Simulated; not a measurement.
Given:

LaN:
```cif
data_LaN
_chemical_formula_sum 'N1 La1'
_space_group_name_H-M_alt 'P 1'
_space_group_IT_number 1
_cell_length_a 3.92203
_cell_length_b 3.92203
_cell_length_c 3.92203
_cell_angle_alpha 60.000
_cell_angle_beta 60.000
_cell_angle_gamma 60.000
loop_
_space_group_symop_operation_xyz
  'x, y, z'
loop_
_atom_site_label
_atom_site_type_symbol
_atom_site_fract_x
_atom_site_fract_y
_atom_site_fract_z
_atom_site_occupancy
N1 N 0.25000 0.25000 0.25000 1
La1 La 0.00000 0.00000 0.00000 1
```

This is the PBEsol-relaxed structure.

Problem. All from plane-wave PAW PBEsol, unless another level is named. Give the Born charges (a third of the trace).

Solution. N -3.68, La +3.68 e.

Problem. And the largest static χ(2) component?

Solution. 350 pm/V.

Problem. Give the static dielectric constant ε0 (ions relaxed, cell fixed).

Solution. 18.9.

Problem. And the electronic dielectric constant ε∞ (DFPT)?

Solution. 8.46.

Space group F-43m (zinc blende). The start of the workflow was typed in or built on a structure type; neither database checked (COD, Materials Project) lists it. COD files the formula under space group No. 225, so this cell is another polymorph or a model. Its standing as an ambient phase is unchecked. Symmetry was held in the PBEsol relaxation; phonons on a q-mesh show no instability. Scalar-relativistic: spin–orbit coupling is off unless named, which matters more the heavier the elements.

Potentials: the earlier of the program's two PAW sets. The files were generated under PBE; for other functionals the program regenerates the frozen cores, and for LDA and PBEsol the local potential too.
